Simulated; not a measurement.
TaSiO:
```cif
data_O2Si2Ta2
_chemical_formula_sum 'Ta2 Si2 O2'
_space_group_name_H-M_alt 'P4/nmm :1'
_space_group_IT_number 129
_space_group_name_Hall 'P 4ab 2ab -1ab'
_cell_length_a 3.24684
_cell_length_b 3.24684
_cell_length_c 6.91109
_cell_angle_alpha 90.000
_cell_angle_beta 90.000
_cell_angle_gamma 90.000
loop_
_space_group_symop_operation_xyz
  'x, y, z'
  '-y+1/2, x+1/2, z'
  '-x, -y, z'
  'y+1/2, -x+1/2, z'
  'x+1/2, -y+1/2, -z'
  '-y, -x, -z'
  '-x+1/2, y+1/2, -z'
  'y, x, -z'
  '-x+1/2, -y+1/2, -z'
  'y, -x, -z'
  'x+1/2, y+1/2, -z'
  '-y, x, -z'
  '-x, y, z'
  'y+1/2, x+1/2, z'
  'x, -y, z'
  '-y+1/2, -x+1/2, z'
loop_
_atom_site_label
_atom_site_type_symbol
_atom_site_symmetry_multiplicity
_atom_site_Wyckoff_symbol
_atom_site_fract_x
_atom_site_fract_y
_atom_site_fract_z
_atom_site_occupancy
Ta1 Ta 2 c 0.50000 0.00000 0.29586 1
Si1 Si 2 a 0.00000 0.00000 0.00000 1
O1 O 2 c 0.00000 0.50000 0.39697 1
```

Relaxed with PBEsol.

Task: Decompose the optical modes at the zone centre into irreducible representations, and say which are infrared and Raman allowed.

Result: Point group 4/mmm: Γ_opt = 2A1g + 2A2u + B1g + 3Eg + 2Eu. Infrared: A2u, Eu. Raman: A1g, B1g, Eg.

Task: Assign frequencies (DFPT, the unnamed program at the PBEsol level (PAW)).

Result: Eu 76, Eg 99, A1g 210, Eu 244, A2u 288, B1g 307, Eg 316, A2u 431, A1g 464, Eg 570 cm⁻¹.

Subscripts of B labels follow the axes of the standard setting.

The start of the workflow was typed in or built on a structure type; neither database checked (COD, Materials Project) lists it. Whether it is the stable phase at ambient conditions was not checked. The PBEsol relaxation kept the symmetry of its start; whether a distortion lowers the energy is not shown. No spin polarisation was allowed. As this level gives no gap, phonon frequencies hold no LO–TO term and depend on the k-mesh and smearing (Fermi–Dirac, 0.1 eV here). Spin–orbit coupling is left out wherever it is not named.

Potentials: the earlier of the program's two PAW sets. The files were generated under PBE; for other functionals the program regenerates the frozen cores, and for LDA and PBEsol the local potential too.
